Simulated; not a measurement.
## Two states of MnCl$_{2}$

```xyz
6
Lattice="6.1188 0.0000 0.0000 0.0000 6.1188 0.0000 0.0000 0.0000 4.0222" Properties=species:S:1:pos:R:3 pbc="T T T"
Mn    0.0000    0.0000    0.0000
Mn    3.0594    3.0594    2.0111
Cl    1.8601    1.8601    0.0000
Cl    4.2587    4.2587    0.0000
Cl    4.9195    1.1993    2.0111
Cl    1.1993    4.9195    2.0111
```

The numbers come from plane-wave PAW DFT: r2SCAN, 500 eV, 4×4×6 Γ-centred k points, gaussian occupations (width 0.0187 eV). Nothing was relaxed.

State A: Mn1 up, Mn2 down (collinear spin). State B: Mn1 up, Mn2 up (collinear spin).

**Question.** Compare the two self-consistent states.

**Answer.** State A is lower by 9.3 meV an atom at zero smearing.

```tsv
state	free energy (meV/atom)	largest moment in a small sphere (μB)	net moment (μB/cell)	gap on mesh (eV)	pressure (GPa)	largest force (eV/Å)
A	0.0	4.54	0.00	3.41	-4.7	0.08
B	9.3	4.56	10.00	2.99	-4.4	0.09
```

Origin: a known structure type with other elements, at an estimated volume, so it need not be a known compound.

Cost: of two timed runs behind this (inputs of 6 atoms), the shorter needed 1.8 min of wall time and the longer 2.5 min, on one thread (processor not recorded). The program was a development build.
